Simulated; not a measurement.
TaS₂ (CdI2 type)

```xyz
3
Lattice="3.3672 0.0000 0.0000 -1.6836 2.9161 0.0000 0.0000 0.0000 5.9549" Properties=species:S:1:pos:R:3 pbc="T T T"
Ta     0.0000     0.0000     0.0000
S      0.0000     1.9440     1.5187
S      1.6836     0.9720     4.4361
```

Two coordinates are scanned: the volume, and the ratio of the stretch along z (the conventional c axis) to the stretch across it. Atoms keep their fractional coordinates.

Level of theory: r2SCAN+rVV10 (plane waves to 500 eV, PAW, scalar-relativistic). k mesh 16×16×8 (Γ-centred), Fermi-Dirac smearing 0.05 eV. Compression counts positive. As the atoms are clamped, bonds stretch with the cell, which overstates energies and stresses. With partly filled bands, the response to shear is sensitive to the k mesh, so small differences along c/a are uncertain. Spin-orbit coupling is left out, though Ta is heavy. TaS2 is run without spin polarisation. TaS2 was relaxed with its symmetry unable to fall. The PAW data are the program's earlier set.

At one point of the scan the stress tensor (GPa) is:

```
    0.9      0.0      0.0
    0.0      0.9      0.0
    0.0      0.0      4.0
```

Q: Which point is it?
(A) V/V₀ = 0.987, (c/a)/(c/a)₀ = 0.973
(B) V/V₀ = 0.987, (c/a)/(c/a)₀ = 0.960
(C) V/V₀ = 0.973, (c/a)/(c/a)₀ = 1.013
(D) V/V₀ = 0.960, (c/a)/(c/a)₀ = 0.960

A: A, V/V₀ = 0.987, (c/a)/(c/a)₀ = 0.973

(Under strain, the slope of the energy per volume gives the stress and its curvature an elastic modulus.)
